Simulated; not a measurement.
ZnS (zinc blende, F-43m) at seven volumes, plane-wave PAW PBEsol, scaled uniformly. One row is withheld.

| V (Å³/atom) | P (GPa) | gap on the k-mesh (eV) |
|---|---|---|
| 17.481 | 9.20 | 2.50 |
| 18.057 | ? | ? |
| 18.634 | 2.59 | 2.21 |
| 19.210 | 0.01 | 2.08 |
| 19.786 | -2.17 | 1.96 |
| 20.363 | -4.03 | 1.84 |
| 20.939 | -5.60 | 1.72 |

### Question
Fit the shown pressures and predict the withheld one.

### Answer
P = (3/2)B₀(x^(7/2) − x^(5/2))[1 + (3/4)(B′ − 4)(x − 1)] with x = (V₀/V)^(2/3). Least squares on the six rows gives V₀ = 19.213 Å³/atom, B₀ = 78.9 GPa, B′ = 4.45. At V = 18.057, x = 1.0422 and P = 5.62 GPa. The run itself gave 5.62 GPa.

### Question
Do the same for the gap.

### Answer
A parabola in y = ln(V/V₀) gives E_g = 2.08 + (-4.3)y + (1)y² eV; at y = -0.0621 that is 2.35 eV. The run gave 2.35 eV.

The cell was relaxed with PBEsol under the symmetry of its start.

Potentials: the earlier of the program's two PAW sets. The files were generated under PBE; for other functionals the program regenerates the frozen cores, and for LDA and PBEsol the local potential too.
